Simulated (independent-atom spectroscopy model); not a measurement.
Microprobe k-ratios of MgMnGe

Material: MgMnGe, density 4.884 g/cm³ (from a cell in the Crystallography Open Database). Simulated microprobe data: single-scattering Monte Carlo (8000 tracks, Dirac elastic cross sections, Joy-Luo stopping), k-ratios against notional pure-element standards, absorption on the way out, no fluorescence or Coster-Kronig feeding. H to Be give no line.

Beam 20 keV at normal incidence, take-off angle 52.5°.

```
 line  mass share (%)  k-ratio  k / mass fraction  escaping fraction  mean depth (nm)
Mg Kα            16.0   0.0589               0.37               0.27              610
Mn Kα            36.2    0.353               0.98               0.96              500
Ge Lα            47.8    0.308               0.64               0.44              620
```

Run: 0.91 s of CPU time on 1 thread of Intel(R) Xeon(R) Processor @ 2.60GHz (shared host), peak memory 0.87 GiB. The time includes the standards where they had not yet been cached.
